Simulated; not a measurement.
A starting guess for Cl:

```yaml
crystal:
  lattice:
    - [3.12000, -2.24000, 0.00000]
    - [3.12000, 2.24000, 0.00000]
    - [0.00000, 0.00000, 8.26000]
  atoms:
    - { symbol: Cl, position: [0.63000, 0.37000, 0.40000] }
    - { symbol: Cl, position: [0.87000, 0.13000, 0.90000] }
    - { symbol: Cl, position: [0.13000, 0.87000, 0.10000] }
    - { symbol: Cl, position: [0.37000, 0.63000, 0.60000] }
```

Problem. What pressure and largest force component does the unnamed program at the LDA level (PAW) find here?

Solution. -2.6 GPa and 0.23 eV/Å.

Problem. Cell and atoms are relaxed under the start's symmetry. What changes?

Solution. The volume shrinks by 22.5 % and the energy changes by -86 meV/atom; space group Cmce. Structure at the end of this first relaxation, on a coarse k-mesh:
```yaml
crystal:
  lattice:
    - [3.09235, -1.85838, 0.00000]
    - [3.09235, 1.85838, 0.00000]
    - [0.00000, 0.00000, 7.78664]
  atoms:
    - { symbol: Cl, position: [0.63783, 0.36217, 0.38648] }
    - { symbol: Cl, position: [0.86217, 0.13783, 0.88648] }
    - { symbol: Cl, position: [0.13783, 0.86217, 0.11352] }
    - { symbol: Cl, position: [0.36217, 0.63783, 0.61352] }
```

The LDA relaxation kept the symmetry of its start. The substance is a gas or liquid at ambient conditions; this is its low-temperature solid. A crystal of weakly bound units computed without a dispersion correction: the cell and the soft elastic constants depend strongly on that.

Potentials: the later of the program's two PAW sets.
